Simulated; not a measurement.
TlI:
```xyz
2
Lattice="4.2454 0.0000 0.0000 0.0000 4.2454 0.0000 0.0000 0.0000 4.2454" Properties=species:S:1:pos:R:3 pbc="T T T"
Tl     0.0000     0.0000     0.0000
I      2.1227     2.1227     2.1227
```

Relaxed with r²SCAN+D4.

### Question
Give charges and volumes of the independent atoms from Bader basins, r²SCAN+D4 in a plane-wave PAW code.

### Answer


```json
[
 {"atom": "Tl1", "Bader charge (e)": "+0.62", "Bader volume (Å³)": "32.1"},
 {"atom": "I2", "Bader charge (e)": "-0.62", "Bader volume (Å³)": "44.4"}
]
```

Space group Pm-3m (CsCl type). The workflow started from a Materials Project entry (that database holds measured and hypothetical structures alike); the Crystallography Open Database files this formula in space group No. 221, but the cells were not matched. Whether it is the stable phase at ambient conditions was not checked. The cell was relaxed with r²SCAN+D4 under the symmetry of its start; whether a distortion lowers the energy is not shown. Spin–orbit coupling is left out wherever it is not named.

Potentials: the later of the program's two PAW sets.
